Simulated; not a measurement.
How far is this TiBr₂ from the hull?

These are results of DFT PBE, scalar-relativistic, plane waves, PAW, not measurements. All cells share a 420 eV cutoff and Γ-centred k meshes spaced at most about 0.3 Å⁻¹ (about 0.25 or finer for metals, 2π included). Spin is collinear.

The zero of energy is the elements' standard structures at the same level; no fitted shifts are applied. The references include crystalline Br.

Temperature and zero-point effects are left out. No dispersion correction is applied, so the spacing and binding between layers, chains or molecules are poorly described (TiBr2 P4/mmm, TiBr3 P-1). In such compounds of Ti a zero gap at this level may well be an artefact, since no Hubbard U is applied. The reference form of Br is held partly by dispersion forces, which this level lacks. The magnetic state reached may not be the lowest.

The competitors are the elements and 3 reference phases of this chemical system (from databases or known types: TiBr2, TiBr3, TiBr4), relaxed at the same level; some compounds that the Crystallography Open Database lists (Ti7Br16) aren't among them, so the margin is a lower bound.

The candidate was reached from: random cell.

```cif
data_structure
_symmetry_space_group_name_H-M 'P4/mmm'
_symmetry_Int_Tables_number 123
_cell_length_a 3.2594
_cell_length_b 3.2594
_cell_length_c 7.9059
_cell_angle_alpha 90.000
_cell_angle_beta 90.000
_cell_angle_gamma 90.000
_cell_volume 83.99
loop_
_atom_site_label
_atom_site_type_symbol
_atom_site_symmetry_multiplicity
_atom_site_Wyckoff_symbol
_atom_site_fract_x
_atom_site_fract_y
_atom_site_fract_z
_atom_site_occupancy
Ti1 Ti 1 a 0.00000 0.00000 0.00000 1
Br1 Br 2 h 0.50000 0.50000 0.20186 1
```

Q: Is it stable, and against what?

A: Not stable. Its formation energy is -0.861 eV/atom. The lowest competing mixture at this composition is this:

```csv
phase,space group,source,share of atoms,ΔE_f (eV/atom)
Ti,-,element,0.1111,-0.0055
TiBr3,P-1 (No. 2),COD,0.8889,-1.231
```

The lowest database cell of Ti (-0.0055) lies slightly below the reference, hence the non-zero entry.

The mixture lies at -1.095 eV/atom, and the candidate lies at least 0.23 eV/atom above it. The candidate matches no cell in the subsets of the Crystallography Open Database and the Materials Project at hand. A phase this far over the hull is unlikely to be made. The Crystallography Open Database lists this formula in another space group (No. 164). It carries parallel moments up to 0.4 μB.
